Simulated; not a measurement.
CdTe:
```yaml
crystal:
  lattice:
    - [2.16496, 1.24994, 3.53464]
    - [-2.16496, 1.24994, 3.53464]
    - [0.00000, -2.49988, 3.53464]
  atoms:
    - { symbol: Cd, position: [0.50000, 0.50000, 0.50000] }
    - { symbol: Te, position: [0.00000, 0.00000, 0.00000] }
```

Relaxed with PBE. Special points in fractions of this cell's reciprocal vectors: Γ (0.000, 0.000, 0.000); T (0.500, 0.500, 0.500); H2 (0.750, 0.250, 0.500); H0 (0.500, -0.250, 0.250); L (0.500, 0.000, 0.000); S0 (0.375, -0.375, 0.000); S2 (0.625, 0.000, 0.375); F (0.500, 0.000, 0.500).

List the band energies nearest the Fermi level at these points for PBE with spin–orbit coupling in a plane-wave PAW code.

In eV from the Fermi level; about four levels below and three above (degenerate sets whole), none deeper than 8.9 eV; points with the same levels are listed once.

```tsv
k	below	above
Γ	-0.21 -0.21 -0.20 -0.20	0.27 0.27 7.10 7.10 7.10 7.10
T	-5.14 -5.14 -0.39 -0.39	0.19 0.19 2.68 2.68
H2	-3.20 -3.20 -3.07 -3.07	2.26 2.26 4.68 4.68
S0	-3.55 -3.55 -1.47 -1.47	0.69 0.69 5.44 5.44
F	-1.84 -1.84 -1.29 -1.29	4.27 4.27 8.68 8.68
```

Space group Fm-3m (rock salt). This is a known high-pressure phase of the composition, computed here at zero pressure and temperature. The cell was relaxed with PBE under the symmetry of its start; of distortions, only those at the zone centre were tested. Point labels and valley counts follow the cell and symmetry of the run, lower than the named group.

Potentials: the later of the program's two PAW sets.
